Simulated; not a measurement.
SiO₂:
```cif
data_O6Si3
_chemical_formula_sum 'Si3 O6'
_space_group_name_H-M_alt 'P3121'
_space_group_IT_number 152
_space_group_name_Hall 'P 31 2"'
_cell_length_a 4.92016
_cell_length_b 4.92016
_cell_length_c 5.41609
_cell_angle_alpha 90.000
_cell_angle_beta 90.000
_cell_angle_gamma 120.000
loop_
_atom_site_label
_atom_site_type_symbol
_atom_site_symmetry_multiplicity
_atom_site_Wyckoff_symbol
_atom_site_fract_x
_atom_site_fract_y
_atom_site_fract_z
_atom_site_occupancy
Si1 Si 3 b 0.53107 0.53107 0.50000 1
O1 O 6 c 0.73092 0.14406 0.04879 1
```

Relaxed at zero pressure with r²SCAN in a plane-wave PAW code.

### Question
The volume is lowered by 9 % and shape and atoms relax at that volume. What pressure results, and how do the axes share the change?

### Answer
4.7 GPa; a -3.5 %, b -3.5 %, c -2.3 %; the energy rises by 15 meV/atom.

### Question
The gap sampled on the k-mesh is 6.61 eV before. And after?

### Answer
6.96 eV.

### Question
Give the new structure.

### Answer

Space group P3₁21 (No. 152); a = b = 4.749 Å, c = 5.290 Å, α = β = 90.00°, γ = 120.00°

| atom | site | symmetry | x | y | z |
|---|---|---|---|---|---|
| Si | 3b | .2. | 0.5448 | 0.5448 | 0.5000 |
| O | 6c | 1 | 0.7092 | 0.1140 | 0.0655 |

The phase is kept; no other phase was compared at this pressure.

Space group P3_121. Symmetry was held in the r²SCAN relaxation.

Potentials: the later of the program's two PAW sets.
